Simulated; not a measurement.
A starting guess for SiNi2:

```xyz
12
Lattice="4.9900 0.0000 0.0000 0.0000 3.7200 0.0000 0.0000 0.0000 7.0300" Properties=species:S:1:pos:R:3 pbc="T T T"
Si     1.4271     2.7900     4.3164
Si     3.5629     0.9300     2.7136
Si     1.0679     0.9300     0.8014
Si     3.9221     2.7900     6.2286
Ni     4.7804     2.7900     1.4271
Ni     0.2096     0.9300     5.6029
Ni     2.7046     0.9300     4.9421
Ni     2.2854     2.7900     2.0879
Ni     4.1167     2.7900     3.9579
Ni     0.8732     0.9300     3.0721
Ni     3.3683     0.9300     0.4429
Ni     1.6218     2.7900     6.5871
```

Spin-polarised; directions of the starting spins, atom by atom: 0 0 0 0 ↑ ↑ ↑ ↑ ↑ ↑ ↑ ↑.

Problem. What pressure and largest force component does plane-wave PAW PBEsol find here?

Solution. -4.5 GPa and 0.24 eV/Å.

Problem. Cell and atoms are relaxed under the start's symmetry. What changes?

Solution. The volume shrinks by 2.4 % and the energy changes by -7 meV/atom; space group Pnma. Structure at the end of this first relaxation, on a coarse k-mesh:
```xyz
12
Lattice="4.9032 0.0000 0.0000 0.0000 3.7062 0.0000 0.0000 0.0000 7.0064" Properties=species:S:1:pos:R:3 pbc="T T T"
Si     1.4335     2.7796     4.2941
Si     3.4697     0.9265     2.7123
Si     1.0181     0.9265     0.7909
Si     3.8851     2.7796     6.2155
Ni     4.6978     2.7796     1.4581
Ni     0.2054     0.9265     5.5484
Ni     2.6570     0.9265     4.9613
Ni     2.2462     2.7796     2.0451
Ni     4.0584     2.7796     3.9268
Ni     0.8448     0.9265     3.0796
Ni     3.2964     0.9265     0.4236
Ni     1.6068     2.7796     6.5828
```

Symmetry was held in the PBEsol relaxation. The workflow began spin-polarised and lost its moments.

Potentials: the later of the program's two PAW sets.
